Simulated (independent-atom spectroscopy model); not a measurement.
Calculated by the mixture rule from the Elam, Ravel and Sieber tables (narrow beam). Densities come from database cells, mostly DFT-relaxed, and some compounds are hypothetical. Photon energy 200 keV.

Problem. Which material comes closest to a target of 0.50 for μ/ρ (cm²/g)?
A. Ge₂Mo (8.526 g/cm³)
B. Ba₃MnO₅ (5.583 g/cm³)
C. Rb₂LiCeBr₆ (3.682 g/cm³)
D. SmCo₄B₄ (7.769 g/cm³)
E. Ba₂PrIrO₆ (7.414 g/cm³)
F. Hf₂Bi (13.369 g/cm³)

Solution. E. The values are Ge₂Mo 0.1964; Rb₂LiCeBr₆ 0.2317; SmCo₄B₄ 0.2743; Ba₃MnO₅ 0.3368; Ba₂PrIrO₆ 0.5042; Hf₂Bi 0.8444.
